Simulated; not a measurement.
The relaxed structure here is a generated cell of Te2Mo: the first start was made by placing the elements on the sites of a structure type, and the end was not matched to a known phase here, so it may be hypothetical. Known forms of Te2Mo include space group No. 194.

One stationary structure of Te2Mo. Space group Fd-3m (No. 227), AFLOW prototype A2B_cF24_227_c_a (C9, as in SiO2). Method: PBE (plane waves to 420 eV, PAW, scalar-relativistic).

Space group Fd-3m, origin choice 1 (No. 227); a = 11.714 Å, b = 11.714 Å, c = 11.714 Å, α = 90.00°, β = 90.00°, γ = 90.00°

| atom | site | symmetry | x | y | z |
|---|---|---|---|---|---|
| Te | 16d | .-3m | 0.6250 | 0.6250 | 0.6250 |
| Mo | 8b | -43m | 0.5000 | 0.5000 | 0.5000 |
(The calculation used a cell of 6 atoms; values per cell refer to that cell.)

```json
{
 "volume_per_atom": "66.98 Å³",
 "band_gap": "no gap (metallic)",
 "Density of states at the Fermi level": "about 0.66 states/eV/atom (0.05 eV Fermi–Dirac broadening, 7×7×7 k-mesh)",
 "shortest_distances": "Mo–Te 2.54 Å",
 "k-mesh": "7×7×7"
}
```

Band energies at high-symmetry points (eV from the Fermi level; labels of this space group; no spin-orbit coupling), from −5 eV up to 4.2 eV:

| point | energies |
|---|---|
| Γ | -4.89 -3.64 -3.64 -3.64 -3.32 -3.32 -2.63 -2.63 -2.63 -0.98 -0.98 -0.68 -0.68 -0.68 -0.43 -0.43 -0.43 1.61 1.61 3.16 3.31 3.31 3.31 |
| X | -4.21 -4.21 -3.61 -3.61 -3.10 -3.10 -2.63 -2.63 -2.53 -2.53 -1.46 -1.46 -0.46 -0.46 0.96 0.96 0.98 0.98 1.61 1.61 1.83 1.83 |
| U | -4.30 -4.11 -3.62 -3.61 -3.10 -3.05 -2.92 -2.63 -2.41 -2.14 -1.91 -1.43 -0.49 0.07 0.61 0.69 1.11 1.16 1.20 1.46 2.06 2.21 |
| K | -4.30 -4.11 -3.62 -3.61 -3.10 -3.05 -2.92 -2.63 -2.41 -2.14 -1.91 -1.43 -0.49 0.07 0.61 0.69 1.11 1.16 1.20 1.46 2.06 2.21 |
| L | -4.54 -3.89 -3.63 -3.63 -3.14 -3.14 -2.82 -2.58 -2.58 -1.89 -1.89 -0.71 -0.71 -0.67 0.38 0.97 0.97 1.09 1.09 1.32 2.78 2.78 4.05 |
| W | -4.20 -4.20 -3.61 -3.61 -3.07 -3.07 -2.82 -2.82 -2.21 -2.21 -1.76 -1.76 -0.11 -0.11 0.63 0.63 1.06 1.06 1.42 1.42 2.09 2.09 |

The calculation was run without spin polarisation, so a magnetic state was not tried and may lie lower.

The run could not lose the symmetry of its start, so the end can be a saddle point.

All atoms sit on sites fixed by symmetry, so only the cell could relax.
